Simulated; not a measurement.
How far is this BeBrF from the hull?

Level of theory: DFT PBE+D3(BJ), scalar-relativistic, plane waves, PAW. All cells share a 420 eV cutoff and Γ-centred k meshes spaced at most about 0.3 Å⁻¹ (2π included). No spin polarisation.

Energies over the elements count from the elements' standard structures at the same level (F₂ as a molecule), with no fitted energy shifts. The references include crystalline Br.

All energies are static (0 K, no zero-point motion).

The competitors are the elements and 4 reference phases of this chemical system (from databases or known types: BeBr2, BeF2, BrF3, BrF5), relaxed at the same level; other known phases may be missing.

The candidate was reached from: a relaxed cell, shaken at random and relaxed again.

```
Be Br F
1.0
     3.06376    0.00000    0.00000
     0.00000    3.52201    0.00000
     0.00000    0.00000    4.60179
Be Br F
1 1 1
Direct
  0.00000 0.50000 0.13866
  0.00000 0.00000 0.42783
  0.50000 0.50000 0.99841
```

Q: Where does it stand against these competitors?

A: Not stable. Its formation energy is -1.803 eV/atom. The lowest competing mixture at this composition is this:

| phase | space group | source | share of atoms | ΔE_f (eV/atom) |
| --- | --- | --- | --- | --- |
| BeBr2 | Ibam (No. 72) | Materials Project | 0.5000 | -0.965 |
| BeF2 | P3_121 (No. 152) | Materials Project | 0.5000 | -3.209 |

The mixture lies at -2.087 eV/atom, and the candidate lies 0.28 eV/atom above it. The candidate matches no cell in the subsets of the Crystallography Open Database and the Materials Project at hand. A phase this far over the hull is unlikely to be made.
